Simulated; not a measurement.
FSi:
```
CELL_PARAMETERS angstrom
      3.96688     0.00000     0.00000
     -1.98344     3.43542     0.00000
      0.00000     0.00000    34.00000
ATOMIC_POSITIONS crystal
  Si 0.33333 0.66667 0.48970
  Si 0.66667 0.33333 0.51030
  F  0.33333 0.66667 0.44183
  F  0.66667 0.33333 0.55817
```
The layer is periodic in x and y and isolated along z.

In-plane strain on the PBE-relaxed layer, atoms relaxed; PBE (plane waves, PAW). Band edges on the k-mesh, from the upper vacuum level. Strained cells keep their symmetry and size, so buckling under compression is not allowed; words on stability below refer to the unstrained layer.

```json
[
 {"strain x / y (%)": "-2 / -2", "ΔE (meV/atom)": "?", "tension xx (N/m)": "?", "tension yy (N/m)": "?", "thickness (Å)": "?", "VBM (eV)": "?", "CBM (eV)": "?"},
 {"strain x / y (%)": "-1 / 0", "ΔE (meV/atom)": "?", "tension xx (N/m)": "?", "tension yy (N/m)": "?", "thickness (Å)": "?", "VBM (eV)": "?", "CBM (eV)": "?"},
 {"strain x / y (%)": "0 / 0", "ΔE (meV/atom)": "0.0", "tension xx (N/m)": "0.00", "tension yy (N/m)": "0.00", "thickness (Å)": "3.96", "VBM (eV)": "-6.44", "CBM (eV)": "-5.76"},
 {"strain x / y (%)": "1 / 0", "ΔE (meV/atom)": "0.5", "tension xx (N/m)": "0.50", "tension yy (N/m)": "0.11", "thickness (Å)": "3.95", "VBM (eV)": "-6.42", "CBM (eV)": "-5.75"},
 {"strain x / y (%)": "2 / 2", "ΔE (meV/atom)": "5.1", "tension xx (N/m)": "1.14", "tension yy (N/m)": "1.14", "thickness (Å)": "3.93", "VBM (eV)": "-6.46", "CBM (eV)": "-5.73"}
]
```

Some entries are withheld; supply them.


- -2 / -2, ΔE (meV/atom): 5.6
- -2 / -2, tension xx (N/m): -1.36
- -2 / -2, tension yy (N/m): -1.36
- -2 / -2, thickness (Å): 3.98
- -2 / -2, VBM (eV): -6.39
- -2 / -2, CBM (eV): -5.82
- -1 / 0, ΔE (meV/atom): 0.6
- -1 / 0, tension xx (N/m): -0.52
- -1 / 0, tension yy (N/m): -0.12
- -1 / 0, thickness (Å): 3.96
- -1 / 0, VBM (eV): -6.39
- -1 / 0, CBM (eV): -5.77

Space group P-3m1 (capped honeycomb (chair)-type). The layer was typed in or built on a layer type; whether it exists free-standing was not checked. The cell was relaxed with PBE under the symmetry of its start; its stability against distortions is not shown here.

Potentials: the later of the program's two PAW sets.

Edges and masses are those of Kohn–Sham bands, whose gap is no quasiparticle gap.
